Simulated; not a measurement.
**Profile along the B–B line in B6P (space group R-3m)**

B6P (space group R-3m)

```cif
data_B36P6
_chemical_formula_sum 'B36 P6'
_space_group_name_H-M_alt 'R-3m :H'
_space_group_IT_number 166
_space_group_name_Hall '-R 3 2"'
_cell_length_a 5.96958
_cell_length_b 5.96958
_cell_length_c 11.78886
_cell_angle_alpha 90.000
_cell_angle_beta 90.000
_cell_angle_gamma 120.000
loop_
_atom_site_label
_atom_site_type_symbol
_atom_site_symmetry_multiplicity
_atom_site_Wyckoff_symbol
_atom_site_fract_x
_atom_site_fract_y
_atom_site_fract_z
_atom_site_occupancy
B1 B 18 h 0.15543 0.31086 0.02839 1
B2 B 18 h 0.20865 0.10433 0.11757 1
P1 P 6 c 0.00000 0.00000 0.40506 1
```
(The calculation used a cell of 14 atoms; values per cell refer to that cell.)

Fields along a shortest B–B line of a (-1 0 1 2) plane (1.87 Å), from B to B, interpolated on the slice's grid (step about 0.3 Å). Method: PBEsol (plane waves to 420 eV, PAW, scalar-relativistic). k mesh 6×6×6. Inside the PAW spheres the values are not all-electron values, and peaks at nuclei hang on which shells count as valence. B6P was relaxed with its symmetry unable to fall. This structure of B6P comes from the Materials Project and wasn't matched to a measured cell, so whether it has been observed is unchecked.

```tsv
distance from B (Å)	valence electron density (e/Å³)	electron localisation function	density of the highest valence band (e/Å³)	density of the lowest conduction band (e/Å³)
0.00	0.26	x	0.007	0.005
0.09	0.26	x	0.003	0.006
0.19	0.33	x	0.008	0.010
0.28	0.48	x	0.017	0.016
0.37	0.66	0.16	0.025	0.020
0.47	0.77	0.32	0.030	0.022
0.56	0.78	0.51	0.030	0.021
0.65	0.75	0.68	0.029	0.020
0.75	0.71	0.78	0.028	0.018
0.84	0.69	0.80	0.027	0.016
0.94	0.68	0.80	0.027	0.016
1.03	0.69	0.79	0.027	0.016
1.12	0.71	0.76	0.028	0.018
1.22	0.74	0.69	0.030	0.020
1.31	0.76	0.55	0.030	0.021
1.40	0.75	0.36	0.028	0.021
1.50	0.67	0.17	0.025	0.020
1.59	0.53	x	0.018	0.016
1.68	0.37	x	0.010	0.011
1.78	0.26	x	0.005	0.006
1.87	0.23	x	0.005	0.003
```

x: too close to a nucleus for the ELF to mean much. Band densities are of whole bands, smooth part only.

Density on the B–B line (1.87 Å) at its midpoint: 0.68 e/Å³. ELF at that point: 0.80. ELF maximum in the middle third of the B–B line: 0.80, 0.9 Å from B.
